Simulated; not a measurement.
## Formation energy of ThPb2 in the MoSi2-type structure

Computed with an electronic-structure code (plane waves, PAW, 420 eV cutoff): PBEsol, scalar-relativistic, no spin polarisation, Γ-centred 12×12×12 mesh, 0.05 eV Gaussian smearing; PAW files: the program's generated set soft_2.

The start was a prototype's sites filled with these elements, not a measured cell.

It takes space group I4/mmm (No. 139, tetragonal). Conventional cell: a = 3.988 Å, b = 3.988 Å, c = 10.839 Å, α = 90.00°, β = 90.00°, γ = 90.00°. Around Th (site symmetry 4/mmm) lie 10 Pb at 3.43 to 3.47 Å. Pb (site symmetry 4mm) has 4 Pb at 3.20 Å and 5 Th at 3.43 to 3.47 Å as nearest neighbours. (Shells end 15 % past the nearest neighbour.)

The elements were computed in their standard states with the same datasets, cutoff and functional (metals past bismuth relaxed, though not below 94.5 % of their measured volumes, the rest of the way estimated from pressure and bulk modulus). Absolute energies hang on the potentials; compare differences alone.

Energy of the relaxed cell (3 atoms, smearing extrapolated to zero): -36566.377 eV. Elements, in eV/atom: Th -13056.138, Pb -11754.948.

**Question.** What is the formation energy?

**Answer.** [-36566.377 − (1 × -13056.138 + 2 × -11754.948)] / 3 = -0.11 eV/atom, or -11 kJ per mole of atoms.

The value is for 0 K, without zero-point energy. A negative value shows stability against the elements alone, not against other compounds or structures.

Scalar-relativistic only: spin–orbit splittings of the heavy atoms' levels are missing.

Wall time of the runs with 3 atoms in the input, where recorded: PBEsol fixed-volume relaxation (4 runs), 12 to 17 s each; PBEsol single point, 24 s. They ran on 4 threads (processor not recorded). Each time covers all that its run computed. The program was a development build.
